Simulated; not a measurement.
CeSb:
```
CeSb
1.0
    0.00000     3.24486     3.24486
    3.24486     0.00000     3.24486
    3.24486     3.24486     0.00000
Ce Sb
1 1
Cartesian
  0.00000   0.00000   0.00000
  3.24486   3.24486   3.24486
```
Starting moments (μB, in the order of the atoms Ce Sb): 1.0 -0.1.

Relaxed with r²SCAN. Special points in fractions of this cell's reciprocal vectors: Γ (0.000, 0.000, 0.000); X (0.500, 0.000, 0.500); U (0.625, 0.250, 0.625); K (0.375, 0.375, 0.750); L (0.500, 0.500, 0.500); W (0.500, 0.250, 0.750).

### Question
List the band energies nearest the Fermi level at these points for plane-wave PAW r²SCAN.

### Answer
In eV from the Fermi level; about four levels below and three above (degenerate sets whole), none deeper than 8.9 eV; points with the same levels are listed once.

```
k                      below                above
---  -----------------------  -------------------
Γ ↑  -0.34 -0.34 -0.34 -0.20       1.28 1.28 1.28
X ↑  -0.69 -0.69 -0.24 -0.06       0.91 1.14 1.14
U ↑  -2.15 -1.87 -1.31 -0.07       0.71 0.89 0.98
L ↑  -3.54 -1.89 -1.89 -0.11       0.89 0.94 0.94
W ↑  -2.04 -1.74 -1.74 -0.07       0.84 0.84 0.96
Γ ↓        -0.03 -0.03 -0.03       1.50 1.50 1.50
X ↓  -1.89 -0.58 -0.58 -0.06  1.79 1.81 1.85 1.85
U ↓  -8.62 -2.10 -1.82 -1.30       1.10 1.76 1.78
L ↓  -8.18 -3.50 -1.91 -1.91       1.65 1.73 1.73
W ↓  -8.60 -2.05 -1.67 -1.67  1.56 1.56 1.82 1.82
```

Space group Fm-3m (rock salt). The workflow started from an entry of the Crystallography Open Database (COD). Its standing as an ambient phase is unchecked. Symmetry was held in the r²SCAN relaxation; its stability against distortions is not shown here. Spin order of the final state: ferromagnetic, the only order run, not a proven ground state. The cell computed holds one magnetic atom, so no antiferromagnetic order was within reach. The 4f shell is in the valence, and the state reached may lie above the lowest one. Other orbital occupations within this spin state were not tried. No Hubbard U is applied. Scalar-relativistic: spin–orbit coupling is off unless named, which matters more the heavier the elements.

Potentials: the later of the program's two PAW sets.
